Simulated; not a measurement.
A starting guess for GeMo:

```
CELL_PARAMETERS angstrom
      3.17037     0.00000     0.00000
      0.00000     3.17037     0.00000
      0.00000     0.00000     3.17037
ATOMIC_POSITIONS crystal
  Mo 0.00000 0.00000 0.00000
  Ge 0.50000 0.50000 0.50000
```

Q: What pressure does PBE in a plane-wave PAW code find here?

A: -6.8 GPa.

Q: Cell and atoms are relaxed under the start's symmetry. What changes?

A: The volume shrinks by 3.9 % and the energy changes by -13 meV/atom; space group Pm-3m. Structure at the end of this first relaxation, on a coarse k-mesh:
```
CELL_PARAMETERS angstrom
      3.12904     0.00000     0.00000
      0.00000     3.12904     0.00000
      0.00000     0.00000     3.12904
ATOMIC_POSITIONS crystal
  Mo 0.00000 0.00000 0.00000
  Ge 0.50000 0.50000 0.50000
```

A made-up cell: these elements were put on the sites of a structure type; neither database checked (COD, Materials Project) lists it. Its standing as an ambient phase is unchecked. The PBE relaxation kept the symmetry of its start; whether a distortion lowers the energy is not shown. No spin polarisation was allowed.

Potentials: the earlier of the program's two PAW sets.
